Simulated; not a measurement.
A generated cell, not matched to a known phase here, of NiF2: Fm-3m (No. 225), cF12, fluorite type; a = b = c = 4.929 Å, α = β = γ = 90.00°; Ni 4a (0.000, 0.000, 0.000); F 8c (0.250, 0.250, 0.250). All values below come from PBEsol (plane waves to 420 eV, PAW, scalar-relativistic). Element references, the lowest calculated here: Ni (Fm-3m, ferromagnetic), F (R-3m, a generated molecular cell); gases are represented by their molecular solids.

Total energies (eV/atom, σ → 0; comparable only within this code, potentials and settings):

```tsv
phase	E (eV/atom)
NiF2 (Fm-3m)	-2468.098
Ni (Fm-3m)	-5804.974
F (R-3m)	-797.657
```

### Question
What is the formation energy of this Fm-3m form of NiF2 from the elements?

### Answer
E_f = -2468.098 − [1 × (-5804.974) + 2 × (-797.657)] / 3 = -1.34 eV/atom (-4.0 eV per formula unit).

A lower structure of this composition may exist.

Static energies, no anion corrections, no zero-point energy. Values are rounded to 0.01 eV/atom. Not shown to be the ambient phase of their composition (a lower form may be missing, and a cell relaxed within its start's symmetry can be a saddle point): NiF2 (Fm-3m). Spin state reached: ferromagnetic (net 0.67 μB/atom); other spin orders were not run from this start. Real NiF2 is an antiferromagnetic insulator. The d or f electrons are treated with no Hubbard U. A magnetic insulating state can be missed without it.
